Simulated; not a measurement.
Question: CdS (rock salt, Fm-3m) is relaxed with r²SCAN in a plane-wave PAW code. What lattice parameters of the conventional cell result?

Answer: a = 5.453 Å.

Question: Is it a metal or does it have a gap at this level?

Answer: A gap of 0.75 eV, indirect.

This is a known high-pressure phase of the composition, computed here at zero pressure and temperature. Symmetry was held in the r²SCAN relaxation; phonons on a q-mesh show no instability. Spin–orbit coupling is left out wherever it is not named.

Potentials: the later of the program's two PAW sets.
